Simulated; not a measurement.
The relaxed structure here is a generated cell of Co2Si: the first start was made by a random draw of sites in a space group, and the end was not matched to a known phase here, so it may be hypothetical.

The end point of a relaxation of Co2Si. Space group Pmmm (No. 47). The numbers are results of r2SCAN (plane waves to 500 eV, PAW, scalar-relativistic), not measurements.

Space group Pmmm (No. 47); a = 2.367 Å, b = 3.815 Å, c = 4.799 Å, α = 90.00°, β = 90.00°, γ = 90.00°

```json
[
 {"atom": "Co", "site": "2r", "symmetry": "mm2", "x": "0.0000", "y": "0.5000", "z": "0.2621"},
 {"atom": "Si", "site": "1a", "symmetry": "mmm", "x": "0.0000", "y": "0.0000", "z": "0.0000"}
]
```

```json
{
 "volume_per_atom": "14.45 Å³",
 "band_gap": "zero (metallic)",
 "Density of states at the Fermi level": "about 0.64 states/eV/atom (0.05 eV Fermi–Dirac broadening, 19×12×10 k-mesh)",
 "magnetic_moment": "net 0.98 μB/atom, ferromagnetic",
 "shortest_distances": "Co–Co 2.28 Å; Co–Si 2.28 Å; Si–Si 2.37 Å",
 "k-mesh": "19×12×10"
}
```

Spin state reached: ferromagnetic (net 0.98 μB/atom), from parallel starting moments; other spin orders were not run from this start. r2SCAN tends to overstate moments in metals.

The run could not lose the symmetry of its start, so the end can be a saddle point.
